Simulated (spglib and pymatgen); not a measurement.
An unreduced description of a crystal follows.

```
AlRh
1.0
   -0.60649    -3.25133    -2.60574
   -1.55597     0.65520    -3.85727
    0.87441    -0.67337    -2.76522
Al Rh
1 1
Direct
  0.67865   0.88612   0.73980
  0.17865   0.38612   0.23980
```

Task: Find the space group, the conventional cell and the occupied Wyckoff positions.

Result: Cubic, point group m-3m, Pearson symbol cP2, CsCl type structure; the primitive cell holds 2 atoms. Sites, in one of the equivalent choices of origin:

Space group Pm-3m (No. 221); a = 2.9773 Å, b = 2.9773 Å, c = 2.9773 Å, α = 90.00°, β = 90.00°, γ = 90.00°

```
atom  site  symmetry       x       y       z
----  ----  --------  ------  ------  ------
Al      1a      m-3m  0.0000  0.0000  0.0000
Rh      1b      m-3m  0.5000  0.5000  0.5000
```

The structure is the DFT-relaxed one (GGA, GGA+U or r2SCAN) of Materials Project entry mp-364. Analysis: spglib and pymatgen, 0.01 Å.
